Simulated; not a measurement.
Relaxed HgS (cinnabar type, space group P3_221):

```
HgS
1.0
    4.46492     0.00000     0.00000
   -2.23246     3.86673     0.00000
    0.00000     0.00000    19.51646
Hg S
6 6
Cartesian
  3.43448   0.00000   6.50549
  3.43448   0.00000  16.26372
  2.74768   2.97435   3.25274
  2.74768   2.97435  13.01097
  0.51522   0.89239   0.00000
  0.51522   0.89239   9.75823
  1.99529   0.00000   1.62637
  1.99529   0.00000  11.38460
  3.46728   1.72797   8.13186
  3.46728   1.72797  17.89009
  1.23482   2.13876   4.87912
  1.23482   2.13876  14.63735
```

The atoms are displaced by Q × the pattern below (from a DFPT mode at A = (0.0, 0.0, 0.5), largest move 1; Q in Å), at fixed cell. It is one choice among 2 degenerate patterns. (q is in reciprocal vectors of the primitive cell; the cell shown is doubled to hold the pattern.)

```
atom       x       y       z
----  ------  ------  ------
Hg1    0.000   0.481   0.590
Hg2    0.000  -0.481  -0.590
Hg3    0.151  -0.742   0.295
Hg4   -0.151   0.742  -0.295
Hg5    0.151   0.742  -0.295
Hg6   -0.151  -0.742   0.295
S7    -0.385   0.000   0.000
S8     0.385   0.000   0.000
S9    -0.357   0.016   0.934
S10    0.357  -0.016  -0.934
S11    0.357   0.016   0.934
S12   -0.357  -0.016  -0.934
```

These are PBE (plane waves to 420 eV, PAW, scalar-relativistic) values and carry that method's errors. k mesh 9×9×2 (Γ-centred), Fermi-Dirac smearing 0.05 eV. HgS was relaxed with its symmetry unable to fall. Spin-orbit coupling is left out, though Hg is heavy. The relaxed volume of HgS is well above the measured one; the method has no dispersion term.

| Q (Å) | −dE/dQ from forces (eV/Å) |
|---|---|
| -0.180 | 2.021 |
| -0.150 | 1.689 |
| -0.120 | 1.355 |
| -0.090 | 1.018 |
| -0.060 | 0.680 |
| -0.030 | 0.340 |
| 0.000 | 0.000 |
| 0.030 | -0.340 |
| 0.060 | -0.680 |
| 0.090 | -1.018 |
| 0.120 | -1.355 |
| 0.150 | -1.689 |
| 0.180 | -2.021 |

### Question
What harmonic wavenumber does the curvature at Q = 0 give?

### Answer
59 cm⁻¹. E″ = 11.34 eV/Å², M = Σ mᵢ|uᵢ|² = 900.7 u, ν̃ = 521.5·√(|E″|/M).

(For displaced atoms, the force is minus the slope of the energy, and its curvature is a force constant, which sets phonon frequencies.)
